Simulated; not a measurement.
A run. Input:

Input:
```yaml
crystal:
  lattice:
    - [0.0, 1.9383505601, 1.9383505601]
    - [1.9383505601, 0.0, 1.9383505601]
    - [1.9383505601, 1.9383505601, 0.0]
  atoms:
    - { symbol: Pd, position: [0.0, 0.0, 0.0] }
kpoints:
  mp_grid: { grid: [18, 18, 18] }
basis: { xc_grid: 2 }
hamiltonian:
  xc: pbesol
  pseudopotentials: { kind: paw }
scf:
  occupations: { method: gaussian, width: 0.1 }
relax:
  f_tol: 0.01
  max_steps: 60
  cell: { stress_tol: 0.015 }
output: { eigenvalues: true }
```

Output (shortened):

```
Pseudopotential: Pd, paw, valence charge 18
Functional definition: PBEsol
Crystal: 1 atoms, lattice volume = 14.566 Å³
Basis set: ecut = 420 eV, 283 PW (Γ), exchange–correlation on 40×40×40 points (8 copies of the dense FFT grid, shifted against one another)
Bands: 13, of which v1, the nominal top of the filled ones, is band 9 counted from 1 (8 counted from 0)
Symmetry: 48 space group operations
Space group: Fm-3m (ITA 225), of the structure as read, at distance tolerance 2.4e-5 Å
k-points: 195 of 5832
SCF iter   1: F=—  HF=-6906.658640 eV  |F-HF|=—  |Δ(HF+E_count)|=         —  Δρ=9.86e-3  dr2=1.15e-2  ethr=1.77e-3  ⟨swp⟩=5.0  Hψ=14642  notcnv=0
preconditioner: auto → none
SCF iter   2: F=—  HF=-6906.655561 eV  |F-HF|=—  |Δ(HF+E_count)|=   3.08e-3  Δρ=2.68e-3  dr2=6.55e-4  ethr=6.37e-5  ⟨swp⟩=1.0  Hψ=4122  notcnv=0
SCF iter   3: F=—  HF=-6906.655398 eV  |F-HF|=—  |Δ(HF+E_count)|=   1.64e-4  Δρ=6.12e-4  dr2=1.15e-5  ethr=3.64e-6  ⟨swp⟩=2.4  Hψ=3365  notcnv=0
SCF iter   4: F=—  HF=-6906.655403 eV  |F-HF|=—  |Δ(HF+E_count)|=   5.16e-6  Δρ=6.69e-5  dr2=3.17e-7  ethr=6.39e-8  ⟨swp⟩=2.2  Hψ=3336  notcnv=0
iter 5 did not close the SCF: its close was put off for the readings that it lacked (scf_convergence_deferred on its scf_iter line)
SCF iter   5: F=-6906.655403 eV  HF=-6906.655403 eV  |F-HF|=1.62e-9  |Δ(HF+E_count)|=   1.97e-7  Δρ=6.70e-6  dr2=2.14e-9  ethr=1.76e-9  ⟨swp⟩=2.0  Hψ=4110  notcnv=0
SCF iter   6: F=-6906.655403 eV  HF=-6906.655403 eV  |F-HF|=1.91e-11  |Δ(HF+E_count)|=  7.01e-10  Δρ=5.90e-7  dr2=2.41e-11  ethr=1.19e-11  ⟨swp⟩=1.7  Hψ=7572  notcnv=0
SCF 1 converged in 6 iterations: F = -6906.655403 eV  dr2 = 2.41e-11
relax step   1: F+E_penalty+E_count = -6906.65540301 eV  Δ(F+E_penalty+E_count) = +0.000e0 eV  max|allowed force component| = 0.000e0 eV/Å  Δτ_max = 0.0000 Å  P = -0.267 GPa  Ω = 14.566 Å³  (6 SCF iters, dr2 threshold 1.00e-7 eV, accepted)
Crystal: 1 atoms, lattice volume = 14.533 Å³
iter 1 solved again at ethr=3.03e-8 eV; its pass at ethr=3.10e-3 eV (dr2=5.46e-6 eV) is discarded
SCF iter   1: F=—  HF=-6906.655421 eV  |F-HF|=—  |Δ(HF+E_count)|=         —  Δρ=2.30e-4  dr2=6.59e-6  ethr=3.03e-8  ⟨swp⟩=2.1  Hψ=16188  notcnv=0
preconditioner: auto → none
SCF iter   2: F=—  HF=-6906.655420 eV  |F-HF|=—  |Δ(HF+E_count)|=   1.25e-6  Δρ=1.38e-4  dr2=1.22e-6  ethr=3.03e-8  ⟨swp⟩=2.0  Hψ=3485  notcnv=0
SCF iter   3: F=—  HF=-6906.655420 eV  |F-HF|=—  |Δ(HF+E_count)|=   2.89e-7  Δρ=5.19e-5  dr2=1.96e-7  ethr=6.76e-9  ⟨swp⟩=2.4  Hψ=3901  notcnv=0
SCF iter   4: F=-6906.655420 eV  HF=-6906.655420 eV  |F-HF|=2.02e-9  |Δ(HF+E_count)|=   1.87e-8  Δρ=1.51e-5  dr2=1.51e-8  ethr=5.56e-10  ⟨swp⟩=3.0  Hψ=6881  notcnv=0
SCF 2 converged in 4 iterations: F = -6906.655420 eV  dr2 = 1.51e-8
relax step   2: F+E_penalty+E_count = -6906.65541991 eV  Δ(F+E_penalty+E_count) = -1.691e-5 eV  max|allowed force component| = 0.000e0 eV/Å  Δτ_max = 0.0000 Å  P = +0.193 GPa  Ω = 14.533 Å³  energy of the carried Pulay correction = +9.170e-6 eV  (4 SCF iters, …
Crystal: 1 atoms, lattice volume = 14.547 Å³
iter 1 solved again at ethr=4.13e-9 eV; its pass at ethr=3.10e-3 eV (dr2=7.43e-7 eV) is discarded
SCF iter   1: F=—  HF=-6906.655425 eV  |F-HF|=—  |Δ(HF+E_count)|=         —  Δρ=8.46e-5  dr2=9.46e-7  ethr=4.13e-9  ⟨swp⟩=2.1  Hψ=16236  notcnv=0
preconditioner: auto → none
SCF iter   2: F=—  HF=-6906.655424 eV  |F-HF|=—  |Δ(HF+E_count)|=   2.21e-7  Δρ=5.07e-5  dr2=1.75e-7  ethr=4.13e-9  ⟨swp⟩=2.0  Hψ=3493  notcnv=0
SCF iter   3: F=-6906.655424 eV  HF=-6906.655424 eV  |F-HF|=5.39e-9  |Δ(HF+E_count)|=   4.57e-8  Δρ=1.87e-5  dr2=2.41e-8  ethr=5.17e-10  ⟨swp⟩=4.1  Hψ=7951  notcnv=0
SCF 3 converged in 3 iterations: F = -6906.655424 eV  dr2 = 2.41e-8
relax step   3: F+E_penalty+E_count = -6906.65542428 eV  Δ(F+E_penalty+E_count) = -4.366e-6 eV  max|allowed force component| = 0.000e0 eV/Å  Δτ_max = 0.0000 Å  P = -0.001 GPa  Ω = 14.547 Å³  energy of the carried Pulay correction = +5.326e-6 eV  (3 SCF iters, …
Crystal: 1 atoms, lattice volume = 14.547 Å³
iter 1 solved again at ethr=7.84e-9 eV; its pass at ethr=3.10e-3 eV (dr2=1.41e-6 eV) is discarded
SCF iter   1: F=—  HF=-6906.655418 eV  |F-HF|=—  |Δ(HF+E_count)|=         —  Δρ=1.78e-5  dr2=2.29e-8  ethr=7.84e-9  ⟨swp⟩=2.9  Hψ=20989  notcnv=0
preconditioner: auto → none
SCF iter   2: F=—  HF=-6906.655418 eV  |F-HF|=—  |Δ(HF+E_count)|=   3.75e-8  Δρ=9.84e-6  dr2=4.73e-9  ethr=1.27e-10  ⟨swp⟩=1.9  Hψ=3225  notcnv=0
SCF iter   3: F=—  HF=-6906.655418 eV  |F-HF|=—  |Δ(HF+E_count)|=  6.04e-10  Δρ=4.04e-6  dr2=2.41e-9  ethr=2.63e-11  ⟨swp⟩=2.1  Hψ=4060  notcnv=0
SCF iter   4: F=—  HF=-6906.655418 eV  |F-HF|=—  |Δ(HF+E_count)|=  6.01e-10  Δρ=3.31e-7  dr2=3.59e-12  ethr=1.34e-11  ⟨swp⟩=2.1  Hψ=3403  notcnv=0
SCF iter   5: F=-6906.655418 eV  HF=-6906.655418 eV  |F-HF|=0.00e0  |Δ(HF+E_count)|=  9.09e-13  Δρ=7.01e-8  dr2=3.35e-13  ethr=1.00e-12  ⟨swp⟩=4.5  Hψ=8788  notcnv=0
SCF 4 converged in 5 iterations: F = -6906.655418 eV  dr2 = 3.35e-13
relax step   4: F+E_penalty+E_count = -6906.65541806 eV  Δ(F+E_penalty+E_count) = +6.214e-6 eV  max|allowed force component| = 0.000e0 eV/Å  Δτ_max = 0.0000 Å  P = +0.000 GPa  Ω = 14.547 Å³  stress off target by 1.53e-4 GPa  SCF on the basis re-selected at …
basis re-selected at this cell: Δ(F+E_penalty+E_count) = +6.214e-6 eV, ΔP = +0.001 GPa vs the last step
SCF converged after 5 iterations
Stability not checked: this state was not tested for a lower state beside it, because too few of the mixer's solves of this state at the end of the SCF gave a …
Free energy (F): -6906.655418 eV
Harris-Foulkes:  -6906.655418 eV  (|F-HF|=0.00e0)
Internal energy: -6906.643950 eV  (E = F + TS)
E sigma→0 (E₀):  -6906.649684 eV
Entropy (-TS):   -0.011468 eV (-11.468 meV/atom)
Fermi energy:    20.032828 eV
--- Per-component energies (eV) ---
  E_band       = -133.400861
  E_kinetic    = 513.627526
  E_local      = -1728.832748  (includes V_loc(G=0)·N_el)
  E_nonlocal   = 219.171787
  E_hartree    = 701.736973
  E_xc         = -167.830847
  E_vxc        = -211.372875  (∫ρ·V_xc dr)
  E_paw        = -3684.748413  (= ΣΔE_a)
  E_vpaw       = -329.468765  (= ΣTr[D̂ρ^β])
  E_aug_tail   = 0.000243  (compensation charges beyond the density's cutoff)
  E_ewald      = -2760.070994
  E_core_change = 0.302524  (= ΣΔE_core)
  E_smearing   = -0.011468  (= −TS)
  E_closure    = 0.000000  (closes the sum)
  Σ components = -6906.655418   (vs F -6906.655418, Δ=0.00e0)
  [band-id]    e_kinetic+e_local+e_nonlocal+2·e_hartree+e_vxc+e_vpaw+e_augmentation_tail = -133.400886   (vs E_band -133.400861, Δ=-2.57e-5)
--- Forces (eV/Å), atoms counted from 1 ---
  atom   1  Pd     0.00000000     0.00000000     0.00000000
  max |Σ_I F_I| component: 0.0 eV/Å
--- Stress (GPa, compression-positive) ---
        0.000153       0.000000       0.000000
        0.000000       0.000153       0.000000
        0.000000       0.000000       0.000153
  P = ⅓ Tr σ = 0.0002 GPa (0.002 kbar)
--- Band table (eV; the first three rows and the last of 195) ---
  k-point 0: bands = ["-64.0899", "-29.5947", "-29.5947", "-29.5947", "12.6672", "17.1056", "17.1056", "17.1056", "18.7774", "18.7774", "36.9681", "41.7454", "41.7454"]
  k-point 1: bands = ["-64.0881", "-29.6081", "-29.5966", "-29.5966", "12.7815", "17.0637", "17.1459", "17.1459", "18.7575", "18.7575", "37.0940", "41.0255", "41.8810"]
  k-point 2: bands = ["-64.0831", "-29.6466", "-29.6020", "-29.6020", "13.1116", "16.9589", "17.2513", "17.2513", "18.7156", "18.7156", "37.3876", "39.5327", "42.2681"]
  k-point 194: bands = ["-64.0120", "-29.9046", "-29.8613", "-29.7608", "15.5249", "16.1747", "16.9365", "18.7231", "20.3366", "28.1844", "29.6762", "30.4097", "31.7199"]
--- Relaxed structure (3 steps of the walk, 3 accepted, 1 SCFs on fresh bases) ---
  F+E_penalty+E_count = -6906.65541806 eV   max|allowed force component| = 0.000e0 eV/Å   (the final SCF, on the basis selected at the relaxed cell)
  cell:  # Å, volume = 14.5465 Å³
    - [0.0, 1.9375050404949121, 1.9375050404949121]
    - [1.9375050404949121, 0.0, 1.9375050404949121]
    - [1.9375050404949121, 1.9375050404949121, 0.0]
  atoms:
    - { symbol: Pd, position: [0.0, 0.0, 0.0] }
```

Cost: around 12 core-seconds (rough) on shared cores.

The PBEsol relaxation kept the symmetry of its start. No spin polarisation was allowed. Spin–orbit coupling is left out wherever it is not named.

Potentials: the later of the program's two PAW sets.

The program is a plane-wave DFT code.
